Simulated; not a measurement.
# How far is this TiBr3 from the hull?

Theory: DFT PBE, scalar-relativistic, plane waves, PAW. All cells share a 420 eV cutoff and Γ-centred k meshes spaced at most about 0.3 Å⁻¹ (about 0.25 or finer for metals, 2π included). Spin is collinear.

Formation energies are uncorrected and refer to the elements' standard structures at the same level. The references include crystalline Br.

All energies are static (0 K, no zero-point motion). Weakly bound directions are ill-defined at this level, which has no dispersion term (P-6m2, P-1), and this can change margins and order among such cells. In such compounds of Ti a zero gap at this level may well be an artefact, since no Hubbard U is applied. The reference form of Br is held partly by dispersion forces, which this level lacks. The magnetic state reached may not be the lowest.

The competitors are the elements and 3 reference phases of this chemical system (from databases or known types: TiBr2, TiBr3, TiBr4), relaxed at the same level; some compounds that the Crystallography Open Database lists (Ti7Br16) aren't among them, so the margin is a lower bound.

The candidate was reached from: random cell.

```yaml
crystal:
  lattice:
    - [7.90991, 0.00000, 0.00000]
    - [-3.95495, 6.85018, 0.00000]
    - [0.00000, 0.00000, 3.32096]
  atoms:
    - { symbol: Ti, position: [0.00000, 0.00000, 0.50000] }
    - { symbol: Br, position: [0.14468, 0.85532, 0.00000] }
    - { symbol: Br, position: [0.14468, 0.28936, 0.00000] }
    - { symbol: Br, position: [0.71064, 0.85532, 0.00000] }
```

Task: Where does it stand against these competitors?

Result: Not the lowest form: another structure of the same formula lies lower. Its formation energy is -1.164 eV/atom. The lowest competing phase at this composition is this:

| phase | space group | source | share of atoms | ΔE_f (eV/atom) |
| --- | --- | --- | --- | --- |
| TiBr3 | P-1 (No. 2) | COD | 1.0000 | -1.231 |

The candidate lies 67 meV/atom above this phase (68 meV/atom from unrounded values). Its margin to the true hull is at least that. The candidate matches no cell in the subsets of the Crystallography Open Database and the Materials Project at hand. It is metastable at best. Whether it is a true minimum wasn't tested by phonons. It carries parallel moments up to 0.5 μB.
